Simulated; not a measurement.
Input and command of a plane-wave DFT calculation:

```yaml
crystal:
  lattice:
    - [5.6842774293, 0.0, 0.0]
    - [0.0, 5.6842774293, 0.0]
    - [0.0, 0.0, 5.6842774293]
  atoms:
    - { symbol: "Y", position: [0.25, 0.25, 0.25] }
    - { symbol: "Y", position: [0.25, 0.75, 0.75] }
    - { symbol: "Y", position: [0.75, 0.75, 0.25] }
    - { symbol: "Y", position: [0.75, 0.25, 0.75] }
    - { symbol: Sb, position: [0.0, 0.0, 0.0] }
    - { symbol: Sb, position: [0.5, 0.5, 0.5] }
basis:
  ecutwfc: 420
kpoints:
  mp_grid: { grid: [4, 4, 4] }
hamiltonian:
  xc: pbe
scf:
  occupations: { method: gaussian, width: 0.1 }
  lower_state_search: "off"
output:
  forces: true
  stress: true
  eigenvalues: true
relax:
  adjacent_minimum: "off"
  f_tol: 0.04
  max_steps: 70
  cell: { stress_tol: 0.4 }
```

```bash
dft run input.yaml --threads 1 --pin off --max-ram 2560MiB --backend cpu --events-out ev --progress --plain --runs-dir out
```

Processor: Intel(R) Xeon(R) 6975P-C (Granite Rapids), 1 thread, on a host shared with other jobs.

**Question.** How long does it run, and how much memory does it take?

**Answer.** About 39 s on 1 thread of Intel(R) Xeon(R) 6975P-C (Granite Rapids) (shared host), peak memory 0.53 GiB. It solves 45 bands at 10 k points (the mesh reduced by the symmetry that the task leaves, which can be less than the crystal's) with about 5449 plane waves (on the last cell), in 39 SCF iterations over 6 ionic steps.
